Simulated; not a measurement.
Here is the system:

AlAs:
Space group F-43m (No. 216); a = b = c = 5.676 Å, α = β = γ = 90.00°

| atom | site | symmetry | x | y | z |
|---|---|---|---|---|---|
| Al | 4a | -43m | 0.0000 | 0.0000 | 0.0000 |
| As | 4d | -43m | 0.7500 | 0.7500 | 0.7500 |
(The calculation used a cell of 2 atoms; values per cell refer to that cell.)

This is the r²SCAN-relaxed structure.

Q: All from DFT-r²SCAN with PAW potentials, unless another level is named. Estimate the static dielectric constant ε0 (ions relaxed, cell fixed).

A: 10.2.

Q: What about the largest static χ(2) component?

A: 53 pm/V.

Q: What about the Born charges (a third of the trace)?

A: Al +2.17, As -2.17 e.

Q: What about the electronic dielectric constant ε∞ (DFPT)?

A: 8.21.

Q: Next, the Bader charges?

A: Al +2.08, As -2.08 e.

Symmetry was held in the r²SCAN relaxation. Scalar-relativistic: spin–orbit coupling is off unless named, which matters more the heavier the elements.

Potentials: the earlier of the program's two PAW sets. The files were generated under PBE; for other functionals the program regenerates the frozen cores, and for LDA and PBEsol the local potential too.
